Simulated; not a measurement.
ZrTa:
```
CELL_PARAMETERS angstrom
      0.00000     2.82124     2.82124
      2.82124     0.00000     2.82124
      2.82124     2.82124     0.00000
ATOMIC_POSITIONS crystal
  Ta 0.00000 0.00000 0.00000
  Zr 0.50000 0.50000 0.50000
```

Relaxed with r²SCAN. Special points in fractions of this cell's reciprocal vectors: Γ (0.000, 0.000, 0.000); X (0.500, 0.000, 0.500); U (0.625, 0.250, 0.625); K (0.375, 0.375, 0.750); L (0.500, 0.500, 0.500); W (0.500, 0.250, 0.750).

### Question
List the band energies nearest the Fermi level at these points for plane-wave PAW r²SCAN with spin–orbit coupling.

### Answer
In eV from the Fermi level; about four levels below and three above (degenerate sets whole), none deeper than 8.9 eV; points with the same levels are listed once.

```tsv
k	below	above
Γ	-1.79 -1.79 -1.79 -1.79 -1.65 -1.65	6.30 6.30 6.30 6.30
X	-1.26 -1.26 -0.72 -0.72	0.15 0.15 2.51 2.51
U	-0.98 -0.98 -0.44 -0.44	1.77 1.77 3.21 3.21
L	-2.71 -2.71 -2.29 -2.29	0.28 0.28 0.58 0.58
W	-1.99 -1.99 -1.25 -1.25	0.77 0.77 1.25 1.25
```

Space group Fm-3m (rock salt). The start of the workflow was typed in or built on a structure type; neither database checked (COD, Materials Project) lists it. Its standing as an ambient phase is unchecked. Symmetry was held in the r²SCAN relaxation. At this level the phase is mechanically unstable. No spin polarisation was allowed. Its formation energy is positive at this level.

Potentials: the earlier of the program's two PAW sets. The files were generated under PBE; for other functionals the program regenerates the frozen cores, and for LDA and PBEsol the local potential too.
